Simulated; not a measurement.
How the vibrations of Pt3Rh change with volume

Level of theory: DFT PBEsol, scalar-relativistic, plane waves, PAW. Plane waves to 420 eV; Γ-centred k mesh 12×12×12; Fermi-Dirac smearing of 0.15 eV. No spin polarisation. Phonons by linear response, acoustic sum rule imposed.

Relaxed structure:
```yaml
crystal:
  lattice:
    - [3.88789, 0.00000, 0.00000]
    - [0.00000, 3.88789, 0.00000]
    - [0.00000, 0.00000, 3.88789]
  atoms:
    - { symbol: Rh, position: [0.50000, 0.50000, 0.50000] }
    - { symbol: Pt, position: [0.50000, 0.00000, 0.00000] }
    - { symbol: Pt, position: [0.00000, 0.50000, 0.00000] }
    - { symbol: Pt, position: [0.00000, 0.00000, 0.50000] }
```

In a metal, frequencies depend on the k mesh and the smearing, soft modes most. Spin–orbit coupling is left out, which can shift energies with elements as heavy as these.


Task: Give the optical frequencies at Γ (cm⁻¹) at the three volumes and the mode Grüneisen parameters.

Result:
```json
{"0.98 V": "137", "V": "130", "1.02 V": "124", "γ": "2.48", "degeneracy": "3"}
{"0.98 V": "163", "V": "155", "1.02 V": "148", "γ": "2.44", "degeneracy": "3"}
{"0.98 V": "219", "V": "208", "1.02 V": "196", "γ": "2.72", "degeneracy": "3"}
```

Task: What pressures hold the two strained cells, and what bulk modulus follows?

Result: 6.06 GPa at 0.98 V and -5.34 GPa at 1.02 V, so B = −dP/d ln V ≈ 285 GPa.

Cost: 6 runs of about 22 core-minutes in all, on Intel Xeon Platinum 8375C (Ice Lake) (shared hosts).